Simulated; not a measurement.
MgO with Cs replacing Mg: gradients before and after relaxing the atoms

Start: a supercell of MgO (rock salt type, Fm-3m) built from a measured structure from the Crystallography Open Database (COD) (the entry's cell lengths or inner coordinates differ somewhat from later room-temperature determinations), with all atoms left at the host's positions.

Space group Fm-3m (No. 225); a = 12.6510 Å.

| site | Wyckoff | site symmetry | x | y | z |
| --- | --- | --- | --- | --- | --- |
| Cs | 4a | m-3m | 0.0000 | 0.0000 | 0.0000 |
| Mg2 | 48h | m.m2 | 0.1667 | 0.1667 | 0.0000 |
| Mg5 | 32f | .3m | 0.3333 | 0.1667 | 0.1667 |
| Mg15 | 24e | 4m.m | 0.5000 | 0.5000 | 0.3333 |
| O28 | 32f | .3m | 0.1667 | 0.1667 | 0.1667 |
| O30 | 24e | 4m.m | 0.5000 | 0.5000 | 0.1667 |
| O32 | 48i | m.m2 | 0.5000 | 0.3333 | 0.3333 |
| O41 | 4b | m-3m | 0.5000 | 0.5000 | 0.5000 |

One atom of each set is listed; the run and its k-mesh use a cell of 54 atoms with edges of 8.95, 8.95, 8.95 Å.

All values are calculated (DFT, PBE, plane waves and PAW, scalar-relativistic, 420 eV cutoff, Γ-centred 3×3×3 k-points, Fermi–Dirac smearing 0.01 eV, cell charge -1), not measured.

The largest force at the start is 9.4 eV/Å. Relaxing the ions at fixed cell moves them by 0.310 Å at most (atom 30, O) and 0.107 Å rms.

| site | moved (Å) | first shell before | first shell after | V_zz before (10²¹ V/m²) | η before |
| --- | --- | --- | --- | --- | --- |
| Cs | 0.000 | 6 O at 2.11 Å | 6 O at 2.42 Å | 0.00 | – |
| Mg2 | 0.025 | 6 O at 2.11 Å | 6 O at 2.09–2.15 Å | -0.36 | 0.38 |
| Mg15 | 0.067 | 6 O at 2.11 Å | 6 O at 1.87–2.11 Å | -0.69 | 0.00 |
| O28 | 0.002 | 6 Mg at 2.11 Å | 6 Mg at 2.11–2.12 Å | 0.019 | 0.00 |
| O30 | 0.310 | 5 Mg at 2.11 Å, 1 Cs at 2.11 Å | 5 Mg at 1.87–2.15 Å, 1 Cs at 2.42 Å | -4.45 | 0.00 |
| O32 | 0.001 | 6 Mg at 2.11 Å | 6 Mg at 2.09–2.11 Å | -0.67 | 0.09 |

Task: What are V_zz and η after the relaxation?

Result: 

```csv
site,V_zz after,η after,change of V_zz
Cs,0.00,–,0.00
Mg2,-0.72,0.75,-0.36
Mg15,-2.44,0.00,-1.75
O28,0.40,0.00,+0.38
O30,-6.44,0.00,-1.99
O32,-2.23,0.25,-1.56
```

The largest change of V_zz is on O30, from -4.45 to -6.44. On O32, Mg2 V_xx and V_yy change places (or their axes turn by over 50°), so the two values of η hide a larger change. Other sites with |V_zz| of 0.02 or less aren't listed.

The defect repeats with the cell of 54 atoms, so it feels its images: sites between two images don't show the values beside a lone defect, and zeros or small values of η there can come from the images' arrangement. A uniform background compensates the cell's charge.
Before: Without spin–orbit coupling (the program notes it for Cs) the gradients can shift by some per cent, and by up to a factor of two, as the program warns. With a gap of 0.7 eV on this mesh, small gradients can still move by 0.1 × 10²¹ V/m² or more as the k-mesh gets denser. The cell keeps the host's lattice, where the PBE pressure is 17 GPa (in a charged cell this depends on the convention for the mean potential). The neighbours have not yet relaxed around the defect (largest force 9.4 eV/Å), so the values at and beside it are those of a strained start, not of the defect in a real crystal.
After: The relaxation keeps the site symmetry m-3m of the start, so the impurity can't leave its site; a start off the site could end lower. Without spin–orbit coupling (the program notes it for Cs) the gradients can shift by some per cent, and by up to a factor of two, as the program warns. The cell keeps the host's lattice, where the PBE pressure is 12 GPa (in a charged cell this depends on the convention for the mean potential).

Time and hardware: of two timed runs behind this (inputs of 54 atoms), the shorter needed 69 s of wall time and the longer 3.2 min, on one thread of Arm Neoverse V2. Launch command: `dft run input.yaml --threads 1 --pin off --max-ram 3072MiB --backend cpu --events-out ev --progress --plain --runs-dir out`. The machines were shared, so the times are rough. The program was a development build.
